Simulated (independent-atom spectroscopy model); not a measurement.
## Microprobe k-ratios of In₂O₃

Material: In₂O₃, density 7.18 g/cm³ (nominal value). k-ratios are calculated against notional pure-element standards by Monte Carlo with 8000 tracks; absorption is included, secondary fluorescence is not, and H to Be give no line. Absorption of lines under 1 keV comes from tables that are poor there, so their k-ratios are uncertain by tens of per cent; lines near an edge of the matrix are ill-defined too.

Input settings:

```yaml
task: "epma"
elements: ["In", "O"]
counts: [2, 3]
density: 7.18   # g/cm^3
beam_energy: 15.0   # keV
take_off_angle: 40   # deg
```

Beam 15 keV at normal incidence, take-off angle 40°.

```
 line  mass share (%)  k-ratio  k / mass fraction  escaping fraction  mean depth (nm)
In Lα            82.7    0.779               0.94               0.91              220
 O Kα            17.3   0.0359               0.21               0.11              270
```

Run: 0.62 s of CPU time on 1 thread of Intel(R) Xeon(R) Processor @ 2.60GHz (shared host), peak memory 0.87 GiB. The time includes the standards where they had not yet been cached.
